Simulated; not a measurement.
# How far is this SiSnTe3 from the hull?

Level of theory: DFT PBE, scalar-relativistic, plane waves, PAW. Settings: cutoff 420 eV, Γ-centred meshes spaced at most about 0.3 Å⁻¹, and about 0.25 Å⁻¹ or finer for metals (2π included), Gaussian smearing. No spin polarisation.

The zero of energy is the elements' standard structures at the same level; no fitted shifts are applied. The references include grey tin.

All energies are static (0 K, no zero-point motion). These runs have no spin–orbit coupling, which can matter for Te. Si stands nearly free of neighbours here, and without spin polarisation the energy of such atoms comes out too high. The reference form of Te is held partly by dispersion forces, which this level lacks.

The competitors are the elements and 7 reference phases of this chemical system (from databases or known types: Si3Sn, Si7Sn, SiTe, SiTe2, Sn3Te, SnTe, SnTe3), relaxed at the same level; other known phases may be missing.

The candidate was reached from: Yb3SnO type (Pm-3m).

```yaml
crystal:
  lattice:
    - [5.66605, 0.00000, 0.00000]
    - [0.00000, 5.66605, 0.00000]
    - [0.00000, 0.00000, 5.66605]
  atoms:
    - { symbol: Si, position: [0.00000, 0.00000, 0.00000] }
    - { symbol: Sn, position: [0.50000, 0.50000, 0.50000] }
    - { symbol: Te, position: [0.00000, 0.50000, 0.50000] }
    - { symbol: Te, position: [0.50000, 0.00000, 0.50000] }
    - { symbol: Te, position: [0.50000, 0.50000, 0.00000] }
```

Q: Into what would it decompose?

A: Its formation energy is 0.852 eV/atom. The lowest competing mixture at this composition is this:

```tsv
phase	space group	source	share of atoms	ΔE_f (eV/atom)
Si	-	element	0.2000	-0.0007
Te	-	element	0.4000	0.000
SnTe	Fm-3m (No. 225)	Materials Project	0.4000	-0.288
```

The lowest database cell of Si (-0.0007) lies slightly below the reference, hence the non-zero entry.

The mixture lies at -0.115 eV/atom, and the candidate lies 0.97 eV/atom above it. The candidate matches no cell in the subsets of the Crystallography Open Database and the Materials Project at hand. A phase this far over the hull is unlikely to be made.
